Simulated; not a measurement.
According to r²SCAN (plane waves, PAW), ZnS in the rock salt structure (Fm-3m) relaxes to a = 5.062 Å. S has 6 nearest neighbours from 2.53 Å (octahedral); Zn has 6 nearest neighbours from 2.53 Å (octahedral). Its formation energy from the elements is -0.67 eV/atom, with no fitted shifts.

The Kohn–Sham gap is 0.13 eV (indirect). The valence maximum lies on the K–Γ line, 50 % of the way from K and the conduction minimum at X (3 equivalent valleys). Electrons at the band edge weigh 0.16, 0.16, 0.46 mₑ (principal values). The hole mass is 0.23, 0.72, 5.0 mₑ (principal values).

An equation-of-state fit gives a bulk modulus of 97.9 GPa. The relaxed-ion elastic constants in GPa are C11 = 155, C12 = 69.4, C44 = 63.9. The elastic constants imply a Debye temperature near 432 K.

This is a known high-pressure phase of the composition, computed here at zero pressure and temperature. Symmetry was held in the r²SCAN relaxation; its stability against distortions is not shown here. The references are the lowest solids computed at this level, not always the standard phases.

Potentials: the later of the program's two PAW sets.
